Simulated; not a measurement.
Cu:
```xyz
1
Lattice="2.3874 0.0000 0.0000 -1.1937 2.0676 0.0000 0.0000 0.0000 26.0000" Properties=species:S:1:pos:R:3 pbc="T T F"
Cu     0.0000     0.0000    13.0000
```
Free-standing layer in the xy plane with vacuum along z and no interaction between images.

Relaxed with r²SCAN+D4. Special points in fractions of this cell's reciprocal vectors: Γ (0.000, 0.000, 0.000); M (0.500, 0.000, 0.000); K (0.333, 0.333, 0.000).

Problem. List the band energies nearest the Fermi level at these points for plane-wave PAW r²SCAN+D4.

Solution. In eV from the Fermi level; about four levels below and three above (degenerate sets whole), none deeper than 8.9 eV; … stands for higher levels left out; points with the same levels are listed once.

```tsv
k	below	above
Γ	-2.50 -2.50 -2.49 -1.19 -1.19	0.46 …
M	-3.09 -1.53 -1.50 -0.75	2.03 …
K	-2.88 -2.88 -2.43 -2.43 -1.52	…
```

Space group P6/mmm (flat triangular-type). The layer was typed in or built on a layer type; whether it exists free-standing was not checked. It is flat by the symmetry kept. The cell was relaxed with r²SCAN+D4 under the symmetry of its start; its stability against distortions is not shown here. The run is not spin-polarised. The Fermi level used as zero comes from a 30×30 k-mesh and lies 4.90 eV below the vacuum level; a 48×48 mesh puts it 4.72 eV below, so the distances from the Fermi level are less certain than the spacings between levels. The pairwise dispersion correction was not fitted to metals.

Potentials: the later of the program's two PAW sets.
